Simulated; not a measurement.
The relaxed structure here is a generated cell of ZrGe: the first start was made by placing the elements on the sites of a structure type, and the end was not matched to a known phase here, so it may be hypothetical.

One stationary structure of ZrGe. The numbers are results of r2SCAN (plane waves to 500 eV, PAW, scalar-relativistic), not measurements.

```xyz
4
Lattice="3.8247 0.0000 0.0000 -1.9123 3.3123 0.0000 0.0000 0.0000 6.7817" Properties=species:S:1:pos:R:3 pbc="T T T"
Zr     0.0000     0.0000     0.0000
Zr     0.0000     0.0000     3.3909
Ge     1.9123     1.1041     1.6954
Ge     0.0000     2.2082     5.0863
```

Find the space group and the Wyckoff positions (tolerance 0.01 Å).

Space group P6₃/mmc (No. 194); a = 3.825 Å, b = 3.825 Å, c = 6.782 Å, α = 90.00°, β = 90.00°, γ = 120.00°

```
atom  site  symmetry       x       y       z
----  ----  --------  ------  ------  ------
Zr      2a      -3m.  0.0000  0.0000  0.0000
Ge      2d      -6m2  0.6667  0.3333  0.2500
```

This is the NiAs type.

Give the shortest distances between elements (the closest pairs, up to four, under 3.6 Å).

Ge–Zr 2.78 Å; Zr–Zr 3.39 Å.

```json
{
  "volume_per_atom": "21.48 Å³",
  "band_gap": "no gap (metallic)",
  "Density of states at the Fermi level": "about 0.22 states/eV/atom (0.05 eV Fermi–Dirac broadening, 14×14×7 k-mesh)"
}
```

No spin polarisation in the result.

The run could not lose the symmetry of its start, so the end can be a saddle point.
